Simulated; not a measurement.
A starting guess for Li₂MgNb₄O₁₂:

```
CELL_PARAMETERS angstrom
     -5.19055     0.00000     0.00000
     -2.59528     2.16017     8.56073
     -2.59528     4.90598     0.00000
ATOMIC_POSITIONS crystal
  Li 0.32743 0.89086 0.45429
  Li 0.07743 0.64086 0.20429
  Mg 0.82743 0.39086 0.95429
  Nb 0.24929 0.25024 0.25119
  Nb 0.74929 0.75024 0.75119
  Nb 0.49929 0.50024 0.50119
  Nb 0.99929 0.00024 0.00119
  O  0.47349 0.30537 0.38444
  O  0.97349 0.80537 0.88444
  O  0.96029 0.42896 0.26085
  O  0.46029 0.92896 0.76085
  O  0.58670 0.05537 0.13444
  O  0.08670 0.55537 0.63444
  O  0.03150 0.11057 0.57924
  O  0.53150 0.61057 0.07924
  O  0.52869 0.36057 0.82924
  O  0.02869 0.86057 0.32924
  O  0.09990 0.17896 0.01085
  O  0.59990 0.67896 0.51085
```

Question: What pressure and largest force component does r²SCAN in a plane-wave PAW code find here?

Answer: -4.1 GPa and 3.86 eV/Å.

Question: Cell and atoms are relaxed freely. What changes?

Answer: The volume shrinks by 1.3 % and the energy changes by -40 meV/atom; space group P1. Structure at the end of this first relaxation, on a coarse k-mesh:
```
CELL_PARAMETERS angstrom
     -5.16555     0.00619    -0.00435
     -2.57818     2.13418     8.51489
     -2.58862     4.89063    -0.01418
ATOMIC_POSITIONS crystal
  Li 0.32809 0.88537 0.45826
  Li 0.08635 0.63745 0.19711
  Mg 0.81951 0.39846 0.96524
  Nb 0.25394 0.23789 0.25447
  Nb 0.74930 0.76020 0.74054
  Nb 0.50697 0.49691 0.50289
  Nb 0.99460 0.00176 0.00096
  O  0.46998 0.31889 0.35886
  O  0.97147 0.80800 0.88528
  O  0.95587 0.42540 0.25213
  O  0.44556 0.92269 0.77359
  O  0.57859 0.05131 0.15032
  O  0.08791 0.54838 0.63652
  O  0.04572 0.10934 0.58900
  O  0.54525 0.60896 0.06728
  O  0.54082 0.36668 0.82918
  O  0.03200 0.85962 0.32975
  O  0.07535 0.18625 0.02036
  O  0.60330 0.67958 0.50397
```

The start is a hypothetical ordered cell of Mg-doped LiNbO₃: of four Li, one is replaced by Mg and one is missing. Neither database checked (COD, Materials Project) lists it. Whether it is the stable phase at ambient conditions was not checked. The cell has no symmetry that could hold atoms in place; other arrangements of Mg and the vacancy were not compared. The run is not spin-polarised.

Potentials: the later of the program's two PAW sets.
